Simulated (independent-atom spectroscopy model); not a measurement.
**LiSb₃: electron backscattering and penetration**

Material: LiSb₃, density 6.026 g/cm³ (from a DFT-relaxed cell). Simulated by single-scattering Monte Carlo in a thick homogeneous target (6000 tracks per energy, so values carry statistical noise): Dirac partial-wave elastic cross sections of free atoms and continuous slowing down by the Joy-Luo formula, without straggling or secondary electrons. Tracks are followed down to 3 % of the beam energy or 100 eV, whichever is larger.

Beam tilt 70° from the normal.

| beam (keV) | backscatter coefficient | mean exit energy / beam energy | depth holding 99 % of tracks (nm) | median deposition depth (nm) | radius holding 90 % of exits (nm) |
| --- | --- | --- | --- | --- | --- |
| 2 | 0.61 | 0.77 | 44 | 8.6 | 26 |
| 20 | 0.67 | 0.85 | 1400 | 360 | 760 |
| 50 | 0.66 | 0.85 | 6300 | 1700 | 3400 |

Run: 1.7 s of CPU time on 1 thread of Intel(R) Xeon(R) Processor @ 2.60GHz (shared host), peak memory 0.87 GiB.
